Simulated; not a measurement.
# How far is this Ir4Pt3 from the hull?

The calculation used DFT PBE, scalar-relativistic, plane waves, PAW. All cells share a 420 eV cutoff and Γ-centred k meshes spaced about 0.3 Å⁻¹ or finer (0.25 for metals, 2π included). No spin polarisation.

Formation energies are uncorrected and refer to the elements' standard structures at the same level.

All energies are static (0 K, no zero-point motion). Spin–orbit coupling, which can matter for Ir and Pt, is left out.

The competitors are the elements and 2 reference phases of this chemical system (from databases or known types: IrPt, IrPt3), relaxed at the same level; other known phases may be missing.

The candidate was reached from: Nb3S4 type (P-3m1).

```cif
data_structure
_symmetry_space_group_name_H-M 'P 1'
_symmetry_Int_Tables_number 1
_cell_length_a 2.7711
_cell_length_b 2.7711
_cell_length_c 15.8070
_cell_angle_alpha 90.000
_cell_angle_beta 90.000
_cell_angle_gamma 120.000
_cell_volume 105.12
loop_
_atom_site_label
_atom_site_type_symbol
_atom_site_fract_x
_atom_site_fract_y
_atom_site_fract_z
_atom_site_occupancy
Ir1 Ir 0.33333 0.66667 0.35900 1
Ir2 Ir 0.66667 0.33333 0.64100 1
Ir3 Ir 0.66667 0.33333 0.93220 1
Ir4 Ir 0.33333 0.66667 0.06780 1
Pt1 Pt 0.00000 0.00000 0.21302 1
Pt2 Pt 0.00000 0.00000 0.78698 1
Pt3 Pt 0.00000 0.00000 0.50000 1
```

Question: Is it stable, and against what?

Answer: Not stable. Its formation energy is 0.105 eV/atom. The lowest competing mixture at this composition is this:

```tsv
phase	space group	source	share of atoms	ΔE_f (eV/atom)
Ir	-	element	0.5714	0.000
Pt	-	element	0.4286	0.000
```

The mixture lies at 0.000 eV/atom, and the candidate lies 105 meV/atom above it. The candidate matches no cell in the subsets of the Crystallography Open Database and the Materials Project at hand. It is metastable at best. Phonons aren't part of this comparison.
